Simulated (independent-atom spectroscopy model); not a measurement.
Calculated: angle-resolved photoelectron peak ratio of a uniform film on a substrate, with effective attenuation lengths from TPP-2M inelastic mean free paths (nominal band gaps) corrected for elastic scattering by the single-scattering albedo, Dirac-Hartree-Slater cross sections, magic-angle geometry in the dipole approximation. Angles are from the surface normal. Film TiN (5.09 g/cm³) on SrTiO₃ (5.12 g/cm³), photon energy 1486.7 eV, peaks N 1s (film) and O 1s (substrate).

Attenuation lengths: 1.73 nm for the film peak in the film, 1.55 nm for the substrate peak in the film and 1.58 nm in the substrate.

Q: The model is R = R∞·[1 − exp(−d/(L_f cos θ))]/exp(−d/(L_s cos θ)), with L_f and L_s the lengths of the film and substrate peaks in the film, and R∞ = 0.6636 the ratio of the two bulk signals. How thick is the film?

```
emission angle (°)  film/substrate ratio
                 0                  6.81
                10                  7.10
                20                  8.10
                30                  10.3
                40                  15.3
                45                  20.2
                50                  28.9
                55                  46.2
```

A: d = 3.8 nm. At normal emission 1 − exp(−d/L_f) = 0.888 and exp(−d/L_s) = 0.0866, which gives R ≈ 6.81.
